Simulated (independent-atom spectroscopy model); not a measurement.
## Microprobe k-ratios of TlAsF₆

Material: TlAsF₆, density 5.485 g/cm³ (from a DFT-relaxed cell). k-ratios are calculated against notional pure-element standards by Monte Carlo with 8000 tracks; absorption is included, secondary fluorescence is not, and H to Be give no line. Absorption of lines under 1 keV comes from tables that are poor there, so their k-ratios are uncertain by tens of per cent; lines near an edge of the matrix are ill-defined too.

Beam 20 keV at normal incidence, take-off angle 40°.

```tsv
line	mass share (%)	k-ratio	k / mass fraction	escaping fraction	mean depth (nm)
Tl Mα	52.0	0.425	0.82	0.65	520
As Lα	19.0	0.117	0.61	0.38	540
F Kα	29.0	0.115	0.40	0.20	560
```

Run: 0.58 s of CPU time on 1 thread of Intel(R) Xeon(R) Processor @ 2.60GHz (shared host), peak memory 0.87 GiB. The time includes the standards where they had not yet been cached.
